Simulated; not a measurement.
Consider the following.

TiTe2:
```
CELL_PARAMETERS angstrom
      1.87581     1.08300     7.41485
     -1.87581     1.08300     7.41485
      0.00000    -2.16600     7.41485
ATOMIC_POSITIONS crystal
  Ti 0.00000 0.00000 0.00000
  Te 0.25494 0.25494 0.25494
  Te 0.74506 0.74506 0.74506
```

This is the PBE-relaxed structure.

All from DFT-PBE with PAW potentials, unless another level is named. Predict the electronic character.

metallic (no gap).

Next, the formation energy from the elements (no fitted shifts)?

-0.70 eV/atom.

Give the density of states at the Fermi level.

0.53 states/eV per atom (mean over ±0.08 eV).

Space group R-3m. The cell is a constructed one: a structure type filled with these elements; neither database checked (COD, Materials Project) lists it. COD files the formula under space group No. 164, so this cell is another polymorph or a model. Whether it is the stable phase at ambient conditions was not checked. The PBE relaxation kept the symmetry of its start; whether a distortion lowers the energy is not shown. No spin polarisation was allowed. A crystal of weakly bound layers computed without a dispersion correction: the cell and the soft elastic constants depend strongly on that. The references are the lowest solids computed at this level, not always the standard phases. Scalar-relativistic: spin–orbit coupling is off unless named, which matters more the heavier the elements.

Potentials: the later of the program's two PAW sets.
